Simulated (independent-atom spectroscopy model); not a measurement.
**Angle-resolved photoemission from 2.4 nm ZnSe on Al₂O₃**

Model calculation of the angle-resolved photoelectron peak ratio of a uniform film on a substrate, with effective attenuation lengths from TPP-2M inelastic mean free paths (nominal band gaps) corrected for elastic scattering by the single-scattering albedo, Dirac-Hartree-Slater cross sections, magic-angle geometry in the dipole approximation. Angles are from the surface normal. Film ZnSe (5.14 g/cm³) on Al₂O₃ (3.95 g/cm³), photon energy 1486.7 eV, peaks Zn 2p3/2 (film) and O 1s (substrate).

Attenuation lengths: 0.886 nm for the film peak in the film, 1.56 nm for the substrate peak in the film and 2.06 nm in the substrate.

The ratio is R = R∞·[1 − exp(−d/(L_f cos θ))]/exp(−d/(L_s cos θ)), with L_f and L_s the first two lengths and R∞ = 0.8573 the ratio of the bulk signals, which holds the third.

```
emission angle (°)  film/substrate ratio
                 0                  3.71
                10                  3.81
                20                  4.14
                30                  4.82
                40                  6.17
                45                  7.34
                50                  9.18
                55                  12.3
```
